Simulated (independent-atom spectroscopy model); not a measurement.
# X-ray reflectivity of AlAs / WS₂ / InP

Calculated: specular X-ray reflectivity by Parratt recursion with Névot-Croce roughness and Henke factors; no beam divergence or background; θ is the grazing angle of incidence, not 2θ. Photon energy 6930.3 eV; layers from the top.

```tsv
layer	density (g/cm³)	thickness (nm)	roughness of its top (nm)
AlAs	3.54	20.4	0.61
WS₂	6.91	2.58	0.1
InP	4.81	substrate	0.11
```

```
θ (°)  log₁₀ R
  0.1    -0.01
 0.15    -0.02
  0.2    -0.03
 0.25    -0.05
  0.3    -0.12
 0.35    -1.79
  0.4    -0.84
 0.45    -1.26
  0.5    -3.11
 0.55    -1.89
  0.6    -1.67
 0.65    -1.99
  0.7    -3.09
 0.75    -2.66
  0.8    -2.24
 0.85    -2.35
  0.9    -2.93
 0.95    -3.56
    1    -2.84
 1.05    -2.72
  1.1    -2.99
 1.15    -3.78
  1.2    -3.62
 1.25    -3.20
  1.3    -3.24
 1.35    -3.66
  1.4    -4.50
 1.45    -3.93
  1.5    -3.67
 1.55    -3.82
  1.6    -4.40
 1.65    -5.26
  1.7    -4.44
 1.75    -4.27
  1.8    -4.46
 1.85    -5.07
  1.9    -7.97
 1.95    -5.31
    2    -4.94
 2.05    -4.88
  2.1    -5.05
 2.15    -5.59
  2.2    -5.71
 2.25    -5.07
  2.3    -4.84
 2.35    -4.91
  2.4    -5.15
 2.45    -5.17
  2.5    -4.91
 2.55    -4.81
```

The reflectivity stays below one half from 0.35° on. Away from its ends the grid shows 10 minima deeper than 0.02 in log₁₀ R, and log₁₀ R is -4.8 at 2.55°.
